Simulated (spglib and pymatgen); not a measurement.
## GaSe: a form to analyse

The cell below is in an arbitrary setting: basis, origin, orientation and order of atoms are not standard.

```xyz
4
Lattice="-1.8871 3.2685 0.0000 0.0000 -2.1790 -17.4094 0.0000 -2.1790 8.7047" Properties=species:S:1:pos:R:3 pbc="T T T"
Ga    -1.5682     0.4343   -15.5831
Ga    -1.5682     0.4343   -13.1472
Se    -1.5682     0.4343     5.4161
Se    -1.5682     0.4343     0.6713
```

**Question.** Find the space group, the conventional cell and the occupied Wyckoff positions.

**Answer.** Trigonal, point group 3m, Pearson symbol hR4; the primitive cell holds 4 atoms. Sites, in one of the equivalent choices of origin:

Space group R3m, hexagonal axes (No. 160); a = b = 3.774 Å, c = 26.114 Å, α = β = 90.00°, γ = 120.00°

```csv
atom,site,symmetry,x,y,z
Ga,3a,3m,0.0000,0.0000,0.9532
Ga,3a,3m,0.0000,0.0000,0.0465
Se,3a,3m,0.0000,0.0000,0.2423
Se,3a,3m,0.0000,0.0000,0.4240
```

Structure: Materials Project mp-11342, relaxed with DFT. By spglib and pymatgen, symprec 0.01 Å.
